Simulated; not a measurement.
TePb (rock salt, space group No. 225), DFT-PBE with PAW potentials. The conduction-band minimum lies at L, with 4 equivalent valleys. Second derivatives d²E/dk² of the lowest band at one valley (eV·Å²), along Cartesian directions:

| direction | d²E/dk² |
|---|---|
| [100] | 55.99 |
| [010] | 55.99 |
| [001] | 55.99 |
| [110] | 40.56 |
| [101] | 72.29 |
| [011] | 72.29 |

### Question
Find the principal effective masses, the density-of-states mass and the conductivity mass.

### Answer
Off-diagonal terms follow from H_xy = H[110] − (H_xx + H_yy)/2, and m*/mₑ = 7.620 eV·Å² over each eigenvalue: 0.10, 0.11, 0.32. One valley's DOS mass (m₁m₂m₃)^(1/3) = 0.15, conductivity mass 3/(Σ 1/mᵢ) = 0.14 mₑ.

### Question
What effective density of states Nc follows at 300 K for parabolic valleys?

### Answer
Nc = 2.509e19 × 4 × (0.15)^(3/2) ≈ 5.8e18 cm⁻³.

Space group Fm-3m (rock salt). The cell was relaxed with PBE under the symmetry of its start. The volume moved by -18 % from the start of the relaxation. Scalar-relativistic: spin–orbit coupling is off unless named, which matters more the heavier the elements.

Potentials: the later of the program's two PAW sets.

Edges and masses are those of Kohn–Sham bands, whose gap is no quasiparticle gap.
